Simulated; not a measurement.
# A decomposition energy, worked out: BiSb3O

Method: DFT PBE, scalar-relativistic, plane waves, PAW. Settings: cutoff 420 eV, Γ-centred meshes spaced at most about 0.3 Å⁻¹, and about 0.25 Å⁻¹ or finer for metals (2π included), Gaussian smearing. No spin polarisation.

Energies over the elements count from the elements' standard structures at the same level (O₂ as a molecule), with no fitted energy shifts.

Temperature and zero-point effects are left out. Weakly bound directions are ill-defined at this level, which has no dispersion term (Sb2O3 Pccn). Spin–orbit coupling, which can matter for Bi and Sb, is left out.

A trial structure of BiSb3O (reached from: NdCoO3 type (Pm-3m); relaxed: space group Pm-3m (No. 221), a = 4.921 Å) has a formation energy of -0.008 eV/atom. At its composition the lowest mixture among the elements and 16 reference phases computed alike (others may be missing) consists of these:

| phase | source | ΔE_f (eV/atom) |
| --- | --- | --- |
| Sb (solid) | element | -0.002 |
| BiSb (R3m) | Materials Project | -0.008 |
| Sb2O3 (Pccn) | Materials Project | -1.283 |

The lowest database cell of Sb (-0.002) lies slightly below the reference, hence the non-zero entry.

Q: Write the balanced decomposition and find its energy per atom, per formula unit and per mole of formula units.

A: Balancing Bi, Sb and O gives 3 BiSb3O → 4 Sb + 3 BiSb + Sb2O3. The left side holds 15 atoms, and the products take 4/15 (Sb), 6/15 (BiSb) and 5/15 (Sb2O3) of them. The mixture therefore lies at 4/15 × (-0.002) + 6/15 × (-0.008) + 5/15 × (-1.283) = -0.431 eV/atom. The reaction energy is -0.431 − (-0.008) = -0.423 eV/atom. Times 5 atoms that is -2.115 eV per BiSb3O, and times 96.485 it is -204 kJ per mole of BiSb3O. Decomposition is downhill, so the trial structure is unstable against this mixture.
